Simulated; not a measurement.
Ga₄BAs₃ and its competing phases

Computed with DFT PBE, scalar-relativistic, plane waves, PAW. All cells share a 420 eV cutoff and Γ-centred k meshes spaced about 0.3 Å⁻¹ or finer (0.25 for metals, 2π included). No spin polarisation.

The zero of energy is the elements' standard structures at the same level; no fitted shifts are applied.

All energies are static (0 K, no zero-point motion). The reference form of As is held partly by dispersion forces, which this level lacks.

The competitors are the elements and 4 reference phases of this chemical system (from databases or known types: B6As, BAs, Ga3As, GaAs), relaxed at the same level; other known phases may be missing.

The candidate was reached from: a cell proposed by chemical analogy.

```
Ga B As
1.0
     3.79228    2.18947    3.36750
    -3.79228    2.18947    3.36750
     0.00000   -4.37895    3.36750
Ga B As
4 1 3
Cartesian
  -1.9825 1.1446 4.3364
  0.0000 0.0000 9.6120
  1.9825 1.1446 4.3364
  0.0000 -2.2892 4.3364
  0.0000 0.0000 7.4855
  0.0000 -2.0005 6.8019
  -1.7325 1.0003 6.8019
  1.7325 1.0003 6.8019
```

The lowest competing mixture at this composition:

```tsv
phase	space group	source	share of atoms	ΔE_f (eV/atom)
Ga	-	element	0.1458	-0.0013
B6As	R-3m (No. 166)	Materials Project	0.1458	-0.174
GaAs	F-43m (No. 216)	COD	0.7083	-0.352
```

The lowest database cell of Ga (-0.0013) lies slightly below the reference, hence the non-zero entry.

Q: What are the hull's energy here, the candidate's formation energy and its margin?

A: The hull lies at -0.275 eV/atom, the weighted sum of the last column. The candidate has -0.025 eV/atom, which is 0.25 eV/atom above it. A phase this far over the hull is unlikely to be made.
